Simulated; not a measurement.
GdN:
```yaml
crystal:
  lattice:
    - [0.00000, 2.48692, 2.48692]
    - [2.48692, 0.00000, 2.48692]
    - [2.48692, 2.48692, 0.00000]
  atoms:
    - { symbol: Gd, position: [0.00000, 0.00000, 0.00000], spin: 7.1 }
    - { symbol: N, position: [0.50000, 0.50000, 0.50000], spin: -0.1 }
```

Relaxed with r²SCAN. Special points in fractions of this cell's reciprocal vectors: Γ (0.000, 0.000, 0.000); X (0.500, 0.000, 0.500); U (0.625, 0.250, 0.625); K (0.375, 0.375, 0.750); L (0.500, 0.500, 0.500); W (0.500, 0.250, 0.750).

Question: List the band energies nearest the Fermi level at these points for DFT-r²SCAN with PAW potentials.

Answer: In eV from the Fermi level; about four levels below and three above (degenerate sets whole), none deeper than 8.9 eV; … stands for higher levels left out; points with the same levels are listed once.

```
k                            below                above
---  -----------------------------  -------------------
Γ ↑        -3.88 -3.66 -3.66 -3.66       0.16 0.16 0.16
X ↑        -1.61 -0.36 -0.31 -0.31          6.65 6.87 …
U ↑  -3.71 -3.71 -2.40 -1.77 -1.49       2.15 6.08 6.82
L ↑        -3.66 -3.65 -2.80 -2.80       5.42 6.07 6.07
W ↑        -3.67 -2.29 -1.74 -1.74       3.76 3.76 7.03
Γ ↓              -0.93 -0.93 -0.93  2.85 3.53 3.53 3.53
X ↓              -1.23 -0.90 -0.90       0.44 3.23 3.29
U ↓              -2.36 -1.74 -1.41       2.12 3.19 3.20
L ↓              -4.22 -2.71 -2.71       2.99 3.15 3.15
W ↓              -2.64 -1.45 -1.45  2.80 2.80 3.30 3.30
```

Space group Fm-3m (rock salt). The r²SCAN relaxation kept the symmetry of its start. Magnetic state: ferromagnetic, chosen from 3 collinear starts compared on coarse meshes (ties went to the first, and starts can fall back to one state), not a proven ground state. The 4f shell is in the valence, and the state reached may lie above the lowest one. Other orbital occupations within this spin state were not tried. No Hubbard U is applied. A small band overlap can be real or an error of a semilocal functional. The Fermi level of a semimetal is unsure by some 0.05 eV on such meshes. Spin–orbit coupling is left out wherever it is not named.

Potentials: the later of the program's two PAW sets.
